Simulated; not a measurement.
## Calculated ¹⁷O NMR of the central transition for TiV₂CrO₁₀

Cell: a Materials Project structure (computed, not necessarily an observed phase), atoms as given.

Space group P-4m2 (No. 115); a = 6.6494, c = 4.4559 Å.

| site | Wyckoff | site symmetry | x | y | z |
| --- | --- | --- | --- | --- | --- |
| Ti | 1c | -4m2 | 0.5000 | 0.5000 | 0.5000 |
| V | 2g | 2mm. | 0.5000 | 0.0000 | 0.6203 |
| Cr | 1d | -4m2 | 0.0000 | 0.0000 | 0.5000 |
| O5 | 4j | .m. | 0.0000 | 0.7949 | 0.2859 |
| O6 | 2g | 2mm. | 0.5000 | 0.0000 | 0.2567 |
| O10 | 4k | .m. | 0.5000 | 0.2666 | 0.7224 |

One atom of each set is listed.

Level of theory: DFT, r2SCAN, plane waves and PAW, scalar-relativistic, 500 eV cutoff, Γ-centred 3×3×5 k-points, Fermi–Dirac smearing 0.02 eV.

¹⁷O has I = 5/2 and Q = -25.58 mb (Pyykkö 2018); at 7.05 T its Larmor frequency is ν₀ = 40.7 MHz. Only the quadrupole interaction is simulated: positions count from each site's isotropic chemical shift, and J coupling is left out, as are shift anisotropy and dipolar coupling, which fast spinning averages.

Simulated pattern of one O site (fast magic-angle spinning, Gaussian broadening 0.07 kHz):

offset (kHz), height and a bar:
```
   -3.541          0 
   -3.445          0 
   -3.350          4 #
   -3.255          8 ##
   -3.160          8 ##
   -3.065          8 ##
   -2.969          9 ###
   -2.874         18 #####
   -2.779         21 ######
   -2.684         22 #######
   -2.589         23 #######
   -2.493         24 #######
   -2.398         26 ########
   -2.303         27 ########
   -2.208         29 #########
   -2.113         31 #########
   -2.017         34 ##########
   -1.922         40 ############
   -1.827         83 #########################
   -1.732        100 ##############################
   -1.637         76 #######################
   -1.541         71 #####################
   -1.446         71 #####################
   -1.351         78 ########################
   -1.256         90 ###########################
   -1.161         69 #####################
   -1.065         59 ##################
   -0.970         52 ################
   -0.875         48 ##############
   -0.780         44 #############
   -0.685         42 ############
   -0.590         39 ############
   -0.494         37 ###########
   -0.399         35 ###########
   -0.304         34 ##########
   -0.209         32 ##########
   -0.114         30 #########
   -0.018          9 ###
    0.077          0 
    0.172          0
```

Q: Which |C_Q| and η does the pattern imply?

A: The pattern spans 3.31 kHz before broadening and its centre of gravity is at -1.44 kHz, which fixes P_Q; the places of the horns and steps fix η. That gives P_Q = 3.12 MHz, |C_Q| = 2.90 MHz and η = 0.69, the values that the calculation gives site O5 (1 Cr at 1.66 Å, 1 V at 2.00 Å, angle 133°). The other sites have |C_Q| = 2.22, 2.18 MHz. The sign of C_Q can't be read from the pattern.


At this cell the r2SCAN pressure is -8 GPa, so with r2SCAN the cell would shrink if it were relaxed. The entry's cell may itself be off. The largest force is 1.9 eV/Å, so the atoms aren't at the calculated equilibrium and relaxing them would move these values.

Run time: the run behind this (14 atoms in its input) took 75 s of wall time on one thread of Intel Xeon Platinum 8259CL (Skylake/Cascade Lake). The command was `dft run input.yaml --threads 1 --pin off --max-ram 2560MiB --backend cpu --events-out ev --progress --plain --runs-dir out`. The host was shared with other jobs. The program was a development build.
